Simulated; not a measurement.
PbO$_{2}$:
```cif
data_O4Pb2
_chemical_formula_sum 'Pb2 O4'
_space_group_name_H-M_alt 'P 1'
_space_group_IT_number 1
_cell_length_a 4.99785
_cell_length_b 4.99785
_cell_length_c 3.41096
_cell_angle_alpha 90.000
_cell_angle_beta 90.000
_cell_angle_gamma 90.000
loop_
_space_group_symop_operation_xyz
  'x, y, z'
loop_
_atom_site_label
_atom_site_type_symbol
_atom_site_fract_x
_atom_site_fract_y
_atom_site_fract_z
_atom_site_occupancy
Pb1 Pb 0.00000 0.00000 0.00000 1
Pb2 Pb 0.50000 0.50000 0.50000 1
O1 O 0.30763 0.30763 0.00000 1
O2 O 0.69237 0.69237 0.00000 1
O3 O 0.19237 0.80763 0.50000 1
O4 O 0.80763 0.19237 0.50000 1
```

Relaxed with plane-wave PAW PBEsol. Indices refer to the conventional cell of P4_2/mnm, a = 4.9979 Å, b = 4.9979 Å, c = 3.4110 Å, α = 90.00°, β = 90.00°, γ = 90.00°.

Q: Simulate the powder diffraction pattern (Co Kα, λ = 1.79026 Å; lines above 1 %) up to 2θ = 90°.

A: Simulated powder pattern, Co Kα, λ = 1.79026 Å (kinematic, ideal powder, no thermal factors, no anomalous dispersion; the 30 strongest lines at most, above 1 %, up to 2θ = 90°):

| 2θ (°) | d (Å) | I/Imax (%) | hkl |
|---|---|---|---|
| 29.34 | 3.534 | 100 | (110) |
| 37.05 | 2.817 | 94 | (101) |
| 41.98 | 2.499 | 29 | (200) |
| 42.78 | 2.454 | 1.4 | (111) |
| 57.22 | 1.869 | 70 | (211) |
| 60.87 | 1.767 | 16 | (220) |
| 63.32 | 1.705 | 7.8 | (002) |
| 69.00 | 1.580 | 18 | (310) |
| 71.29 | 1.536 | 18 | (112) |
| 73.45 | 1.497 | 20 | (301) |
| 78.91 | 1.409 | 11 | (202) |
| 88.38 | 1.284 | 19 | (321) |

Symmetry was held in the PBEsol relaxation; of distortions, only those at the zone centre were tested. Scalar-relativistic: spin–orbit coupling is off unless named, which matters more the heavier the elements.

Potentials: the later of the program's two PAW sets.
